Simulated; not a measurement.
Input file for the program:

Input:
```yaml
crystal:
  lattice:
    - [3.8067399886, 0.0, 0.0]
    - [0.0, 3.8067399886, 0.0]
    - [0.0, 0.0, 3.8067399886]
  atoms:
    - { symbol: Tb, position: [0.5, 0.5, 0.5], spin: ... }
    - { symbol: Mg, position: [0.0, 0.0, 0.0], spin: ... }
kpoints:
  mp_grid: { grid: [11, 11, 11] }
hamiltonian:
  xc: r2scan
  pseudopotentials: { kind: paw }
magnetization: { spin_polarized: true }
scf:
  occupations: { method: gaussian, width: 0.1 }
relax:
  f_tol: 0.01
  max_steps: 60
  cell: { stress_tol: 0.008 }
output: { eigenvalues: true, populations: true }
```

Output (shortened):

```
Tb: projections on atomic orbitals take those of the free atom [Kr 4d10] 4f9 5s2 5p6 5d0 6s2, of charge +0.00 (hamiltonian.pseudopotentials.projection_atoms) …
Pseudopotential: Tb, paw, valence charge 19
Pseudopotential: Mg, paw, valence charge 10
Functional definition: r2SCAN
Crystal: 2 atoms, lattice volume = 55.164 Å³
Basis set: ecut = 500 eV, 1365 PW (Γ), exchange–correlation on 120×120×120 points (64 copies of the dense FFT grid, shifted against one another)
Bands: 22, of which v1, the nominal top of the filled ones, is band 15 counted from 1 (14 counted from 0)
Symmetry: 48 space group operations
Space group: Pm-3m (ITA 221), of the structure as read, at distance tolerance 3.8e-5 Å
k-points: 56 of 1331
Mixer restart at iter 1: flushing history
spin=Collinear: Kerker preconditioning applied to the charge; magnetization (m = ρ↑ − ρ↓) channel mixes plain (no charge-response kernel on spin).
Mixer restart at iter 2: flushing history
Mixer restart at iter 4: flushing history
Mixer restart at iter 14: flushing history
Mixer restart at iter 15: flushing history
Mixer restart at iter 16: flushing history
SCF 1 converged in 22 iterations: F = -11883.517025 eV  dr2 = 2.03e-8
relax step   1: F+E_penalty+E_count = -11883.51702478 eV  Δ(F+E_penalty+E_count) = +0.000e0 eV  max|allowed force component| = 0.0 eV/Å  Δτ_max = 0.0000 Å  P = +0.052 GPa  Ω = 55.164 Å³  (22 SCF iters, dr2 threshold 1.00e-7 eV, accepted)
Crystal: 2 atoms, lattice volume = 55.233 Å³
Starting moments: ...; this step starts from the density that it was given
spin=Collinear: Kerker preconditioning applied to the charge; magnetization (m = ρ↑ − ρ↓) channel mixes plain (no charge-response kernel on spin).
SCF 2 converged in 8 iterations: F = -11883.517022 eV  dr2 = 4.21e-9
relax step   2: F+E_penalty+E_count = -11883.51702238 eV  Δ(F+E_penalty+E_count) = +2.399e-6 eV  max|allowed force component| = 0.0 eV/Å  Δτ_max = 0.0000 Å  P = +0.001 GPa  Ω = 55.233 Å³  energy of the carried Pulay correction = -1.368e-5 eV  (8 SCF iters, …
Crystal: 2 atoms, lattice volume = 55.233 Å³
spin=Collinear: Kerker preconditioning applied to the charge; magnetization (m = ρ↑ − ρ↓) channel mixes plain (no charge-response kernel on spin).
SCF 3 converged in 10 iterations: F = -11883.517035 eV  dr2 = 2.38e-13
relax step   3: F+E_penalty+E_count = -11883.51703478 eV  Δ(F+E_penalty+E_count) = -1.241e-5 eV  max|allowed force component| = 0.0 eV/Å  Δτ_max = 0.0000 Å  P = +0.001 GPa  Ω = 55.233 Å³  stress off target by 8.16e-4 GPa  SCF on the basis re-selected at this …
the relaxation's final electronic state is not compared with the one that a single-point calculation of its input finds at the relaxed geometry …
SCF converged after 10 iterations
Stability not checked (another_mixer)
Magnetization: 6.8196 μB (17.9098 up, 11.0902 down)
Absolute magnetization: 6.8256 μB (∫|ρ↑−ρ↓|, with the PAW one-centre terms)
Spin contamination: 0.0350 ħ² per cell (⟨S²⟩ above its minimum at these occupations)
Per-site moments (μB) at R_I (Å): [(6.3496096681100545, 1.3604624919108534), (0.03329723317614191, 1.3604624919108534)]
Free energy (F): -11883.517035 eV
Harris-Foulkes:  -11883.517035 eV  (|F-HF|=1.82e-12)
Internal energy: -11883.510193 eV  (E = F + TS)
E sigma→0 (E₀):  -11883.513614 eV
Entropy (-TS):   -0.006841 eV (-3.421 meV/atom)
Fermi energy:    9.341780 eV
--- Per-component energies (eV) ---
  E_band       = -429.169690
  E_kinetic    = 429.003696
  E_local      = -4517.256772  (includes V_loc(G=0)·N_el)
  E_nonlocal   = 749.165049
  E_hartree    = 1739.329884
  E_xc         = -207.675572
  E_vxc        = -265.875681  (∫ρ·V_xc dr)
  E_paw        = -7027.511185  (= ΣΔE_a)
  E_vpaw       = -318.303326  (= ΣTr[D̂ρ^β])
  E_aug_tail   = -0.000003  (compensation charges beyond the density's cutoff)
  E_vtau       = 15.437602  (kinetic-family band-sum trace: ∫τ·v_τ [+ j·A + Jᵃ·Aᵃ] dr)
  E_ewald      = -3048.957907
  E_core_change = 0.392618  (= ΣΔE_core)
  E_smearing   = -0.006841  (= −TS)
  E_closure    =  0.000000  (closes the sum)
  Σ components = -11883.517035   (vs F -11883.517035, Δ=0.00e0)
--- Forces (eV/Å), atoms counted from 1 ---
  atom   1  Tb     0.00000000     0.00000000     0.00000000
  atom   2  Mg     0.00000000     0.00000000     0.00000000
  max |Σ_I F_I| component: 0.0 eV/Å
--- Stress (GPa, compression-positive) ---
        0.000816       0.000000       0.000000
        0.000000       0.000816       0.000000
        0.000000       0.000000       0.000816
  P = ⅓ Tr σ = 0.0008 GPa (0.008 kbar)
--- Band table (eV; the first three rows and the last of 112) ---
  k-point 0 ↑: bands = ["-68.8601", "-39.2458", "-33.9603", "-33.9603", "-33.9603", "-15.0034", "-15.0034", "-15.0034", "3.0809", "3.3965", "3.3965", "3.3965", "3.4215", "3.4215", "3.4215", "4.7057", "8.4069", "8.4069", "13.2290", "13.2290", "13.2290", "14.3576"]
  k-point 1 ↑: bands = ["-68.8601", "-39.2451", "-33.9604", "-33.9603", "-33.9603", "-15.0216", "-15.0019", "-15.0019", "3.1966", "3.3930", "3.3977", "3.3977", "3.4199", "3.4227", "3.4227", "4.7049", "8.4200", "8.4582", "12.7927", "12.7927", "13.2526", "13.9871"]
  k-point 2 ↑: bands = ["-68.8601", "-39.2431", "-33.9609", "-33.9602", "-33.9602", "-15.0700", "-14.9981", "-14.9981", "3.3832", "3.4004", "3.4004", "3.4159", "3.4267", "3.4267", "3.5345", "4.7027", "8.3687", "8.6029", "12.1351", "12.1351", "13.3173", "13.4000"]
  k-point 55 ↓: bands = ["-68.8603", "-35.8717", "-33.9607", "-33.9607", "-33.9607", "-12.7548", "-12.7541", "-12.7541", "8.0051", "8.2663", "8.3299", "8.3299", "9.6181", "9.6198", "9.6198", "10.6650", "10.6697", "10.6697", "12.0540", "13.6530", "13.8664", "13.8664"]
--- Relaxed structure (2 steps of the walk, 2 accepted, 1 SCFs on fresh bases) ---
  F+E_penalty+E_count = -11883.51703478 eV   max|allowed force component| = 0.0 eV/Å   (the final SCF, on the basis selected at the relaxed cell)
  cell:  # Å, volume = 55.2327 Å³
    - [3.8083073257072497, 0.0, 0.0]
    - [0.0, 3.8083073257072497, 0.0]
    - [0.0, 0.0, 3.8083073257072497]
  atoms:
    - { symbol: Tb, position: [0.5, 0.5, 0.5] }
    - { symbol: Mg, position: [0.0, 0.0, 0.0] }
--- Löwdin populations: 2 sites ---
  site symbol       q [e]    m [muB]
     0     Tb     19.8950     6.7154
     1     Mg      8.7964    -0.0187
  spilling = 0.010642 (of n_electrons = 29.000000)
```

Cost: around 80 core-seconds (rough) on shared cores.

The workflow started from a Materials Project entry (that database holds measured and hypothetical structures alike); the Crystallography Open Database files this formula in space group No. 221, but the cells were not matched. Its standing as an ambient phase is unchecked. The r²SCAN relaxation kept the symmetry of its start; whether a distortion lowers the energy is not shown. The run started spin-polarised (starting moments not shown); the last run of the workflow is ferromagnetic, the only order run, not a proven ground state. The cell computed holds one magnetic atom, so no antiferromagnetic order was within reach. The 4f shell is in the valence, and the state reached may lie above the lowest one. No Hubbard U is applied. Spin–orbit coupling is left out wherever it is not named.

Potentials: the later of the program's two PAW sets.

The program is a plane-wave DFT code.
